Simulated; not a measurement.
GaScZnO4:
```yaml
crystal:
  lattice:
    - [3.24094, 0.00000, 0.00000]
    - [-1.62047, 2.80674, 0.00000]
    - [0.00000, 0.00000, 40.00000]
  atoms:
    - { symbol: O, position: [0.00000, 0.00000, 0.58787] }
    - { symbol: Ga, position: [0.33333, 0.66667, 0.42629] }
    - { symbol: O, position: [0.33333, 0.66667, 0.47199] }
    - { symbol: Zn, position: [0.66667, 0.33333, 0.58446] }
    - { symbol: O, position: [0.66667, 0.33333, 0.52365] }
    - { symbol: Sc, position: [0.00000, 0.00000, 0.50375] }
    - { symbol: O, position: [0.00000, 0.00000, 0.41213] }
```
Free-standing layer in the xy plane with vacuum along z and no interaction between images.

Relaxed with PBE.

Q: All from PBE in a plane-wave PAW code, unless another level is named. Give the electronic character.

A: metallic.

Q: Give the work function.

A: 5.84 from the upper, 4.21 eV from the lower vacuum level.

Q: And the gap with spin–orbit coupling?

A: none.

Space group P3m1 (InGaZnO4 single slab-type). The layer was typed in or built on a layer type; whether it exists free-standing was not checked. The PBE relaxation kept the symmetry of its start; whether a distortion lowers the energy is not shown. No spin polarisation was allowed. Scalar-relativistic: spin–orbit coupling is off unless named, which matters more the heavier the elements.

Potentials: the later of the program's two PAW sets.
